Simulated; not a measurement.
MgO:
```yaml
crystal:
  lattice:
    - [3.49433, 0.00000, 0.00000]
    - [-1.74716, 3.02618, 0.00000]
    - [0.00000, 0.00000, 4.19509]
  atoms:
    - { symbol: Mg, position: [0.66667, 0.33333, 0.75000] }
    - { symbol: Mg, position: [0.33333, 0.66667, 0.25000] }
    - { symbol: O, position: [0.66667, 0.33333, 0.25000] }
    - { symbol: O, position: [0.33333, 0.66667, 0.75000] }
```

Tensor components refer to the Cartesian frame of this cell.

Problem. Give the high-frequency dielectric tensor and the Born effective charge tensors of the independent atoms from DFPT, PBEsol (plane waves, PAW).

Solution. 
ε∞:
```
3.05  0.00  0.00
0.00  3.05  0.00
0.00  0.00  3.07
```
Z* of atom 1 (Mg), rows: field, columns: displacement, in e:
```
1.77  0.00  0.00
0.00  1.77  0.00
0.00  0.00  2.01
```
Z* of atom 3 (O), rows: field, columns: displacement, in e:
```
-1.77   0.00   0.00
 0.00  -1.77   0.00
 0.00   0.00  -2.01
```

Space group P6_3/mmc. The workflow started from a Materials Project entry (that database holds measured and hypothetical structures alike); the Crystallography Open Database copy checked does not list it. It is not the phase usual at ambient conditions (space group No. 225). The cell was relaxed with PBEsol under the symmetry of its start; phonons on a q-mesh show no instability.

Potentials: the earlier of the program's two PAW sets. The files were generated under PBE; for other functionals the program regenerates the frozen cores, and for LDA and PBEsol the local potential too.
